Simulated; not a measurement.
Mg$_{2}$Sn (antifluorite type, space group Fm-3m)

```
Mg2Sn
1.0
    0.00000     6.81611     6.81611
    3.40806     3.40806     6.81611
    3.40806     3.40806     0.00000
Sn Mg
2 4
Cartesian
  0.00000   0.00000   0.00000
  3.40806   6.81611  10.22417
  1.70403   8.52014   8.52014
  1.70403   5.11208   5.11208
  5.11208  11.92819  11.92819
  5.11208   8.52014   8.52014
```

The atoms are displaced by Q × the pattern below (from a DFPT mode at X = (0.5, 0.5, 0.0), largest move 1; Q in Å), at fixed cell. It is one choice among 2 degenerate patterns. (q is in reciprocal vectors of the primitive cell; the cell shown is doubled to hold the pattern.)

```json
[
 {"atom": "Sn1", "x": "0.267", "y": "0.000", "z": "0.000"},
 {"atom": "Sn2", "x": "-0.267", "y": "0.000", "z": "0.000"},
 {"atom": "Mg3", "x": "0.000", "y": "-1.000", "z": "0.000"},
 {"atom": "Mg4", "x": "0.000", "y": "1.000", "z": "0.000"},
 {"atom": "Mg5", "x": "0.000", "y": "-1.000", "z": "0.000"},
 {"atom": "Mg6", "x": "0.000", "y": "1.000", "z": "0.000"}
]
```

All values below come from PBE (plane waves to 420 eV, PAW, scalar-relativistic). k mesh 12×12×12 (Γ-centred), Fermi-Dirac smearing 0.05 eV. With partly filled bands, energies and forces of such displacements shift with the k mesh and the smearing. At this level the bands of Mg2Sn touch or barely overlap; measurements give the solid a gap. Mg2Sn was relaxed with its symmetry unable to fall.

```csv
Q (Å),−dE/dQ from forces (eV/Å)
-0.180,3.796
-0.150,3.091
-0.120,2.426
-0.090,1.793
-0.060,1.182
-0.030,0.587
0.000,0.000
0.030,-0.587
0.060,-1.182
0.090,-1.793
0.120,-2.426
0.150,-3.091
0.180,-3.796
```

Problem. What harmonic wavenumber does the curvature at Q = 0 give?

Solution. 216 cm⁻¹. E″ = 19.54 eV/Å², M = Σ mᵢ|uᵢ|² = 114.2 u, ν̃ = 521.5·√(|E″|/M).

(For displaced atoms, the force is minus the slope of the energy, and its curvature is a force constant, which sets phonon frequencies.)
